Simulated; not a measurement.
## Ga3Cu3SiSe8: Coordination and ⁶³Cu quadrupole coupling

Cell: a Materials Project structure (computed, not necessarily an observed phase).

Space group P-4 (No. 81); a = 5.6790, c = 10.7700 Å.

```csv
site,Wyckoff,site symmetry,x,y,z
Ga1,2g,2..,0.5000,0.0000,0.2589
Ga3,1c,-4..,0.5000,0.5000,0.0000
Si,1b,-4..,0.0000,0.0000,0.5000
Cu5,2g,2..,0.0000,0.5000,0.2572
Cu7,1a,-4..,0.0000,0.0000,0.0000
Se8,4h,1,0.7550,0.2497,0.3894
Se9,4h,1,0.2509,0.7538,0.8710
```

One atom of each set is listed.

The numbers come from a DFT calculation (r2SCAN, plane waves and PAW (field gradients read without the response of the frozen cores, which leaves them typically 4 to 6 % off), scalar-relativistic, 500 eV cutoff, Γ-centred 5×5×3 k-points, Fermi–Dirac smearing 0.02 eV).

Q(⁶³Cu) = -220.0 mb.

(1) Rank these Cu sites by |C_Q|, smallest first.
A. Cu7: 4 Se at 2.43 Å
B. Cu5: 4 Se at 2.42–2.45 Å

Results:

(1) A (4.15 MHz, η = 0.00), B (4.61 MHz, η = 0.67).

An axis of threefold or higher order runs through Cu7, so V_zz lies along it and η is zero.

Run time: the run behind this (15 atoms in its input) took 3.4 min (wall time) on one thread of Intel Xeon Platinum 8259CL (Skylake/Cascade Lake), with a peak memory of 1.6 GiB. The host was shared with other jobs. The program was a development build.
